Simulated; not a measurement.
Method: DFT PBE, scalar-relativistic, plane waves, PAW. Cutoff 420 eV, Γ-centred 12×12×10 mesh (4-atom cell), Gaussian smearing of 0.10 eV, no spin polarisation.

Energies over the elements count from the elements' standard structures at the same level (Cl₂, O₂ as molecules), with no fitted energy shifts.

Q: Suggest a trial structure for a tetragonal metal made of Bi, Cl and O, with a formation energy near −0.38 eV/atom and about 23 Å³ per atom, in a cell of 4 atoms.

A: BiClO2, space group P4/mmm (No. 123). Bi is surrounded by 4 O at 2.08 Å and 2 Cl at 2.69 Å; Cl is surrounded by 2 Bi at 2.69 Å; O is surrounded by 2 Bi at 2.08 Å.

```yaml
crystal:
  lattice:
    - [4.16487, 0.00000, 0.00000]
    - [0.00000, 4.16487, 0.00000]
    - [0.00000, 0.00000, 5.37613]
  atoms:
    - { symbol: Bi, position: [0.00000, 0.00000, 0.00000] }
    - { symbol: Cl, position: [0.00000, 0.00000, 0.50000] }
    - { symbol: O, position: [0.50000, 0.00000, 0.00000] }
    - { symbol: O, position: [0.00000, 0.50000, 0.00000] }
```

| Item | Value |
| --- | --- |
| Volume per atom | 23.31 Å³ |
| Density | 4.92 g/cm³ |
| Energy over the elements | −0.38 eV/atom |
| Gap on the 12×12×10 mesh of the 4-atom cell | 0 eV (a metal) |

It was reached by relaxing an invented guess, and it needn't be the stable form of this composition. The answer needn't be unique; the calculation gave this one.

These runs have no spin–orbit coupling, which can matter for Bi. Symmetry constrained the relaxation, so the result can be a saddle point.

Wall times with 4 atoms in the input, where recorded: PBE single point, 3.1 s; PBE cell relaxation (2 runs), 57 s to 3.3 min each. They ran on one thread of Arm Neoverse V1. Launch command: `dft run input.yaml --threads 1 --pin off --max-ram 2048MiB --backend cpu --events-out ev --progress --plain --runs-dir out`. The times give a sense of scale, and aren't a controlled comparison. The hosts were shared with other jobs. The program was a development build.
